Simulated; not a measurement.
Ba₂HfS₄:
```yaml
crystal:
  lattice:
    - [-2.47310, 2.47310, 7.90161]
    - [2.47310, -2.47310, 7.90161]
    - [2.47310, 2.47310, -7.90161]
  atoms:
    - { symbol: Ba, position: [0.35782, 0.35782, 0.00000] }
    - { symbol: Ba, position: [0.64218, 0.64218, 0.00000] }
    - { symbol: Hf, position: [0.00000, 0.00000, 0.00000] }
    - { symbol: S, position: [0.50000, 0.00000, 0.50000] }
    - { symbol: S, position: [0.00000, 0.50000, 0.50000] }
    - { symbol: S, position: [0.83788, 0.83788, 0.00000] }
    - { symbol: S, position: [0.16212, 0.16212, 0.00000] }
```

Relaxed with r²SCAN. Independent-particle spectrum: no excitons, no local fields, no scissors shift; 0.1 eV broadening; ε₁ of the summed bands alone.

**Question.** Tabulate the dielectric function from DFT-r²SCAN with PAW potentials.

**Answer.** 

```tsv
E (eV)	ε₁ xx	ε₂ xx	ε₁ zz	ε₂ zz
0.0	6.49	0.00	6.32	0.00
0.4	6.54	0.00	6.36	0.00
0.8	6.71	0.00	6.48	0.00
1.2	7.09	0.00	6.71	0.00
1.6	7.39	0.56	7.09	0.00
2.0	8.15	0.28	7.80	0.01
2.4	9.29	2.29	9.77	0.88
2.8	9.01	2.81	9.66	3.08
3.2	11.12	7.02	9.44	5.67
3.6	2.89	7.92	5.09	5.83
4.0	4.18	4.24	6.14	4.75
4.4	5.03	5.41	4.63	5.22
4.8	4.19	5.15	5.14	6.04
5.2	3.57	5.27	3.76	5.76
5.6	4.18	5.12	4.55	4.74
6.0	3.35	5.91	4.46	7.19
6.4	2.40	5.85	2.65	6.56
6.8	1.97	6.41	2.68	6.83
7.2	0.42	6.26	-0.68	8.83
7.6	-0.49	4.91	-1.58	5.06
8.0	-0.25	3.93	-0.52	3.98
8.4	-0.04	3.60	0.09	4.03
8.8	-0.09	4.29	-0.89	3.92
9.2	-1.32	3.35	-0.99	3.30
9.6	-0.86	2.41	-0.85	2.68
10.0	-0.58	2.14	-1.22	2.52
10.4	-0.40	1.81	-0.63	1.69
10.8	-0.19	1.59	-0.21	1.52
11.2	-0.01	1.59	0.12	1.96
11.6	0.18	1.43	-0.15	1.65
12.0	0.22	1.43	0.03	1.50
```

**Question.** From ε at 2.3 eV (xx: 9.45 + 1.71i), find n, k, the normal reflectivity and the absorption coefficient.

**Answer.** n = 3.09, k = 0.277, R = 26 %, α = 2kE/ħc = 65000 cm⁻¹.

With all bands, ε∞ without local fields is 6.56 (xx = yy), 6.38 (zz).

Space group I4/mmm. The first step of the workflow began from a Materials Project structure, measured or hypothetical; the Crystallography Open Database copy checked does not list it. Its standing as an ambient phase is unchecked. The cell was relaxed with r²SCAN under the symmetry of its start; its stability against distortions is not shown here. No spin polarisation was allowed. Spin–orbit coupling is left out wherever it is not named.

Potentials: the later of the program's two PAW sets.
